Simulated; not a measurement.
Input file for the program:

Input:
```yaml
crystal:
  lattice:
    - [1.7638787636, -6.7570405377, 0.0]
    - [1.7638787636, 6.7570405377, 0.0]
    - [0.0, 0.0, 3.5666379128]
  atoms:
    - { symbol: Ti, position: [0.8968508497, 0.1031491503, 0.75] }
    - { symbol: Ti, position: [0.1031491503, 0.8968508497, 0.25] }
    - { symbol: Si, position: [0.5582658921, 0.4417341079, 0.75] }
    - { symbol: Si, position: [0.4417341079, 0.5582658921, 0.25] }
    - { symbol: Si, position: [0.2497215293, 0.7502784707, 0.75] }
    - { symbol: Si, position: [0.7502784707, 0.2497215293, 0.25] }
kpoints:
  mp_grid: { grid: [12, 12, 12] }
hamiltonian:
  xc: r2scan
  pseudopotentials: { paw: { folder: ./paw }, kind: paw }
scf:
  occupations: { method: gaussian, width: 0.05 }
relax:
  f_tol: 0.002
  max_steps: 60
  cell: { stress_tol: 0.015 }
output: { eigenvalues: true }
```

Output (shortened):

```
Pseudopotential: Ti, paw, valence charge 12
Pseudopotential: Si, paw, valence charge 4
Functional definition: r2SCAN
Crystal: 6 atoms, lattice volume = 85.019 Å³
Basis set: ecut = 500 eV, 2175 PW (Γ), exchange–correlation on 216×216×108 points (64 copies of the dense FFT grid, shifted against one another)
Bands: 26, of which v1, the nominal top of the filled ones, is band 20 counted from 1 (19 counted from 0)
Symmetry: 8 space group operations
Space group: Cmcm (ITA 63), of the structure as read, at distance tolerance 4.4e-5 Å
k-points: 301 of 1728
SCF iter   1: F=—  HF=-7568.310550 eV  |F-HF|=—  |Δ(HF+E_count)|=         —  Δρ=3.68e-2  dr2=1.96e0  dr2_τ=5.59e-2  ethr=3.10e-3  ⟨swp⟩=6.5  Hψ=38349  notcnv=0
preconditioner: auto → Kerker (q_TF=auto, 2.406 Å⁻¹)
SCF iter   2: F=—  HF=-7568.376822 eV  |F-HF|=—  |Δ(HF+E_count)|=   6.63e-2  Δρ=2.44e-2  dr2=8.05e-1  dr2_τ=3.82e-3  ethr=3.10e-3  ⟨swp⟩=2.0  Hψ=11552  notcnv=0  defer=468
SCF iter   3: F=—  HF=-7568.317899 eV  |F-HF|=—  |Δ(HF+E_count)|=   5.89e-2  Δρ=6.98e-3  dr2=6.34e-2  dr2_τ=4.78e-3  ethr=2.01e-3  ⟨swp⟩=2.6  Hψ=12731  notcnv=0  defer=468
SCF iter   4: F=—  HF=-7568.311078 eV  |F-HF|=—  |Δ(HF+E_count)|=   6.82e-3  Δρ=2.08e-3  dr2=3.62e-3  dr2_τ=9.39e-5  ethr=1.58e-4  ⟨swp⟩=2.3  Hψ=11905  notcnv=0  defer=474
SCF iter   5: F=—  HF=-7568.313281 eV  |F-HF|=—  |Δ(HF+E_count)|=   2.20e-3  Δρ=7.57e-4  dr2=5.82e-4  dr2_τ=2.02e-5  ethr=9.05e-6  ⟨swp⟩=2.1  Hψ=11450  notcnv=0  defer=474
SCF iter   6: F=—  HF=-7568.313687 eV  |F-HF|=—  |Δ(HF+E_count)|=   4.05e-4  Δρ=2.13e-4  dr2=4.36e-5  dr2_τ=6.59e-7  ethr=1.45e-6  ⟨swp⟩=2.0  Hψ=10941  notcnv=0  defer=474
SCF iter   7: F=—  HF=-7568.313661 eV  |F-HF|=—  |Δ(HF+E_count)|=   2.57e-5  Δρ=4.72e-5  dr2=3.85e-6  dr2_τ=1.15e-7  ethr=1.09e-7  ⟨swp⟩=2.0  Hψ=11057  notcnv=0  defer=474
SCF iter   8: F=-7568.313661 eV  HF=-7568.313661 eV  |F-HF|=3.84e-10  |Δ(HF+E_count)|=   3.23e-7  Δρ=5.19e-6  dr2=2.49e-8  dr2_τ=1.15e-9  ethr=2.50e-10  ⟨swp⟩=9.6  Hψ=37824  notcnv=0
SCF 1 converged in 8 iterations: F = -7568.313661 eV  dr2 = 2.49e-8
relax step   1: F+E_penalty+E_count = -7568.31366090 eV  Δ(F+E_penalty+E_count) = +0.000e0 eV  max|allowed force component| = 1.296e-2 eV/Å  Δτ_max = 0.0000 Å  P = +0.003 GPa  Ω = 85.019 Å³  (8 SCF iters, dr2 threshold 1.00e-7 eV, accepted)
Crystal: 6 atoms, lattice volume = 85.035 Å³
iter 1 solved again at ethr=8.63e-8 eV; its pass at ethr=3.10e-3 eV (dr2=3.45e-5 eV) is discarded
SCF iter   1: F=—  HF=-7568.313703 eV  |F-HF|=—  |Δ(HF+E_count)|=         —  Δρ=1.33e-4  dr2=3.50e-5  dr2_τ=4.20e-5  ethr=8.63e-8  ⟨swp⟩=2.0  Hψ=38868  notcnv=0
preconditioner: auto → Kerker (q_TF=auto, 2.406 Å⁻¹)
SCF iter   2: F=—  HF=-7568.313744 eV  |F-HF|=—  |Δ(HF+E_count)|=   4.07e-5  Δρ=6.82e-5  dr2=9.99e-6  dr2_τ=1.55e-7  ethr=8.63e-8  ⟨swp⟩=2.7  Hψ=13394  notcnv=0
SCF iter   3: F=—  HF=-7568.313685 eV  |F-HF|=—  |Δ(HF+E_count)|=   5.85e-5  Δρ=3.68e-5  dr2=2.88e-6  dr2_τ=9.89e-8  ethr=2.50e-8  ⟨swp⟩=2.1  Hψ=9969  notcnv=0
SCF iter   4: F=—  HF=-7568.313685 eV  |F-HF|=—  |Δ(HF+E_count)|=   4.32e-7  Δρ=7.81e-6  dr2=6.94e-8  dr2_τ=3.57e-9  ethr=7.19e-9  ⟨swp⟩=2.0  Hψ=9929  notcnv=0
SCF iter   5: F=-7568.313685 eV  HF=-7568.313685 eV  |F-HF|=1.76e-9  |Δ(HF+E_count)|=   5.65e-9  Δρ=4.15e-6  dr2=1.57e-8  dr2_τ=5.40e-10  ethr=7.01e-11  ⟨swp⟩=4.0  Hψ=24734  notcnv=0
SCF 2 converged in 5 iterations: F = -7568.313685 eV  dr2 = 1.57e-8
relax step   2: F+E_penalty+E_count = -7568.31368458 eV  Δ(F+E_penalty+E_count) = -2.369e-5 eV  max|allowed force component| = 4.751e-3 eV/Å  Δτ_max = 0.0006 Å  P = +0.003 GPa  Ω = 85.035 Å³  energy of the carried Pulay correction = -6.167e-6 eV  (5 SCF …
Crystal: 6 atoms, lattice volume = 85.031 Å³
iter 1 solved again at ethr=3.12e-9 eV; its pass at ethr=3.10e-3 eV (dr2=1.25e-6 eV) is discarded
SCF iter   1: F=—  HF=-7568.313688 eV  |F-HF|=—  |Δ(HF+E_count)|=         —  Δρ=2.76e-5  dr2=1.25e-6  dr2_τ=1.36e-6  ethr=3.12e-9  ⟨swp⟩=2.3  Hψ=37338  notcnv=0
preconditioner: auto → Kerker (q_TF=auto, 2.406 Å⁻¹)
SCF iter   2: F=—  HF=-7568.313689 eV  |F-HF|=—  |Δ(HF+E_count)|=   9.62e-7  Δρ=1.24e-5  dr2=1.86e-7  dr2_τ=1.13e-8  ethr=3.12e-9  ⟨swp⟩=2.9  Hψ=13660  notcnv=0
SCF iter   3: F=—  HF=-7568.313689 eV  |F-HF|=—  |Δ(HF+E_count)|=   1.71e-8  Δρ=6.33e-6  dr2=7.75e-8  dr2_τ=8.59e-10  ethr=4.65e-10  ⟨swp⟩=2.4  Hψ=9772  notcnv=0
SCF iter   4: F=—  HF=-7568.313689 eV  |F-HF|=—  |Δ(HF+E_count)|=   9.54e-9  Δρ=1.18e-6  dr2=1.51e-9  dr2_τ=6.49e-11  ethr=1.94e-10  ⟨swp⟩=2.1  Hψ=10130  notcnv=0
SCF iter   5: F=-7568.313689 eV  HF=-7568.313689 eV  |F-HF|=4.00e-11  |Δ(HF+E_count)|=  9.64e-11  Δρ=4.31e-7  dr2=1.19e-10  dr2_τ=5.85e-12  ethr=3.53e-12  ⟨swp⟩=4.0  Hψ=24662  notcnv=0
SCF 3 converged in 5 iterations: F = -7568.313689 eV  dr2 = 1.19e-10
relax step   3: F+E_penalty+E_count = -7568.31368886 eV  Δ(F+E_penalty+E_count) = -4.274e-6 eV  max|allowed force component| = 1.647e-3 eV/Å  Δτ_max = 0.0003 Å  P = +0.001 GPa  Ω = 85.031 Å³  energy of the carried Pulay correction = -4.663e-6 eV  (5 SCF …
Crystal: 6 atoms, lattice volume = 85.031 Å³
iter 1 solved again at ethr=1.56e-7 eV; its pass at ethr=3.10e-3 eV (dr2=6.23e-5 eV) is discarded
SCF iter   1: F=—  HF=-7568.313743 eV  |F-HF|=—  |Δ(HF+E_count)|=         —  Δρ=1.92e-6  dr2=3.03e-10  dr2_τ=6.00e-10  ethr=1.56e-7  ⟨swp⟩=3.0  Hψ=59322  notcnv=0
preconditioner: auto → Kerker (q_TF=auto, 2.406 Å⁻¹)
SCF iter   2: F=—  HF=-7568.313693 eV  |F-HF|=—  |Δ(HF+E_count)|=   4.96e-5  Δρ=9.76e-7  dr2=8.98e-11  dr2_τ=8.86e-11  ethr=1.00e-12  ⟨swp⟩=3.6  Hψ=19951  notcnv=0
SCF iter   3: F=—  HF=-7568.313693 eV  |F-HF|=—  |Δ(HF+E_count)|=   4.53e-9  Δρ=2.30e-7  dr2=1.52e-11  dr2_τ=5.31e-12  ethr=1.00e-12  ⟨swp⟩=1.8  Hψ=10550  notcnv=0
SCF iter   4: F=-7568.313693 eV  HF=-7568.313693 eV  |F-HF|=3.64e-12  |Δ(HF+E_count)|=  1.77e-10  Δρ=7.25e-8  dr2=4.83e-12  dr2_τ=5.37e-13  ethr=1.00e-12  ⟨swp⟩=5.9  Hψ=34484  notcnv=0
SCF 4 converged in 4 iterations: F = -7568.313693 eV  dr2 = 4.83e-12
relax step   4: F+E_penalty+E_count = -7568.31369308 eV  Δ(F+E_penalty+E_count) = -4.224e-6 eV  max|allowed force component| = 1.648e-3 eV/Å  Δτ_max = 0.0000 Å  P = +0.001 GPa  Ω = 85.031 Å³  stress off target by 4.54e-3 GPa  SCF on the basis re-selected at …
basis re-selected at this cell: Δ(F+E_penalty+E_count) = -4.224e-6 eV, ΔP = +0.000 GPa vs the last step
the relaxation is at rest under the 8 symmetry operations that the run kept from its start: a minimum is not shown …
SCF converged after 4 iterations
Stability not checked: this state was not tested for a lower state beside it, because too few of the mixer's solves of this state at the end of the SCF gave a …
Free energy (F): -7568.313693 eV
Harris-Foulkes:  -7568.313693 eV  (|F-HF|=3.64e-12)
Internal energy: -7568.311820 eV  (E = F + TS)
E sigma→0 (E₀):  -7568.312756 eV
Entropy (-TS):   -0.001874 eV (-0.312 meV/atom)
Fermi energy:    12.979573 eV
--- Per-component energies (eV) ---
  E_band       = -256.476232
  E_kinetic    = 736.751952
  E_local      = -2168.450695  (includes V_loc(G=0)·N_el)
  E_nonlocal   = 207.971856
  E_hartree    = 919.309116
  E_xc         = -441.466870
  E_vxc        = -535.105816  (∫ρ·V_xc dr)
  E_paw        = -4175.162876  (= ΣΔE_a)
  E_vpaw       = -365.664483  (= ΣTr[D̂ρ^β])
  E_aug_tail   = 0.000012  (compensation charges beyond the density's cutoff)
  E_vtau       = 29.402816  (kinetic-family band-sum trace: ∫τ·v_τ [+ j·A + Jᵃ·Aᵃ] dr)
  E_ewald      = -2646.451670
  E_core_change = -0.812645  (= ΣΔE_core)
  E_smearing   = -0.001874  (= −TS)
  E_closure    = 0.000000  (closes the sum)
  Σ components = -7568.313693   (vs F -7568.313693, Δ=0.00e0)
  [band-id]    e_kinetic+e_local+e_nonlocal+2·e_hartree+e_vxc+e_vpaw+e_augmentation_tail+e_vtau = -256.476126   (vs E_band -256.476232, Δ=1.06e-4)
--- Forces (eV/Å), atoms counted from 1 ---
  atom   1  Ti     0.00000000    -0.00037334     0.00000000
  atom   2  Ti     0.00000000     0.00037334     0.00000000
  atom   3  Si     0.00000000    -0.00164759     0.00000000
  atom   4  Si     0.00000000     0.00164759     0.00000000
  atom   5  Si     0.00000000    -0.00059465     0.00000000
  atom   6  Si     0.00000000     0.00059465     0.00000000
  max |Σ_I F_I| component: 7.16e-18 eV/Å
--- Stress (GPa, compression-positive) ---
        0.004311       0.000000       0.000000
        0.000000      -0.004538       0.000000
        0.000000       0.000000       0.003057
  P = ⅓ Tr σ = 0.0009 GPa (0.009 kbar)
--- Band table (eV; the first three rows and the last of 301) ---
  k-point 0: bands = ["-46.2443", "-46.2346", "-21.5500", "-21.4993", "-21.4931", "-21.4853", "-21.4656", "-21.4579", "-0.8801", "1.4714", "3.9008", "9.4767", "9.6440", "9.8382", "10.1672", "10.3029", "10.7089", "10.7596", "10.7923", "13.4577", "13.8355", …
  k-point 1: bands = ["-46.2438", "-46.2345", "-21.5487", "-21.4988", "-21.4986", "-21.4851", "-21.4699", "-21.4573", "-0.7930", "1.5449", "3.9808", "8.4053", "9.3494", "9.8880", "10.2837", "10.6914", "10.7029", "10.7749", "11.0317", "13.2680", "13.5991", …
  k-point 2: bands = ["-46.2427", "-46.2343", "-21.5457", "-21.5128", "-21.4967", "-21.4846", "-21.4807", "-21.4574", "-0.5330", "1.7649", "4.2044", "7.1165", "8.3095", "10.0278", "10.1188", "10.6798", "10.8506", "10.9247", "11.7705", "12.8842", "13.3377", …
  k-point 300: bands = ["-46.2356", "-46.2356", "-21.5638", "-21.5638", "-21.4858", "-21.4858", "-21.4792", "-21.4792", "2.5429", "2.5429", "3.1470", "3.1470", "9.1497", "9.1497", "9.3869", "9.3869", "10.7814", "10.7814", "12.0381", "12.0381", "13.5595", …
--- Relaxed structure (3 steps of the walk, 3 accepted, 1 SCFs on fresh bases) ---
  F+E_penalty+E_count = -7568.31369308 eV   max|allowed force component| = 1.648e-3 eV/Å   (the final SCF, on the basis selected at the relaxed cell)
  cell:  # Å, volume = 85.0312 Å³
    - [1.7636428175330174, -6.760975517731267, 0.0]
    - [1.7636428175330174, 6.760975517731267, 0.0]
    - [0.0, 0.0, 3.5655638585155485]
  atoms:
    - { symbol: Ti, position: [0.8968139493878037, 0.10318605061219632, 0.75] }
    - { symbol: Ti, position: [0.10318605061219632, 0.8968139493878037, 0.25] }
    - { symbol: Si, position: [0.5583064477155013, 0.44169355228449864, 0.75] }
    - { symbol: Si, position: [0.44169355228449864, 0.5583064477155013, 0.25] }
    - { symbol: Si, position: [0.24976195370366677, 0.7502380462963332, 0.75] }
    - { symbol: Si, position: [0.7502380462963332, 0.24976195370366677, 0.25] }
```

Cost: around 5 core-minutes (rough) on shared cores.

The cell was relaxed with r²SCAN under the symmetry of its start. No spin polarisation was allowed.

Potentials: the earlier of the program's two PAW sets. The files were generated under PBE; for other functionals the program regenerates the frozen cores, and for LDA and PBEsol the local potential too.

The program is a plane-wave DFT code.
